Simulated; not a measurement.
Q: Te₂Pd in space group P-3m1 (No. 164; Pd on 1a, Te on 2d) is relaxed with plane-wave PAW PBE. What lattice parameters of the conventional cell result?

A: a = 4.104 Å, c = 5.202 Å.

Q: Give the free coordinates with the occupied sites.

A: In one choice of origin and axes:

```
atom  site  symmetry       x       y       z
----  ----  --------  ------  ------  ------
Pd      1a      -3m.  0.0000  0.0000  0.0000
Te      2d       3m.  0.3333  0.6667  0.2627
```

Q: Is it a metal or does it have a gap at this level?

A: No gap at this level.

The workflow started from an entry of the Crystallography Open Database (COD). Its standing as an ambient phase is unchecked. The PBE relaxation kept the symmetry of its start; its stability against distortions is not shown here. The run is not spin-polarised. A crystal of weakly bound layers computed without a dispersion correction: the cell and the soft elastic constants depend strongly on that. Scalar-relativistic: spin–orbit coupling is off unless named, which matters more the heavier the elements.

Potentials: the later of the program's two PAW sets.
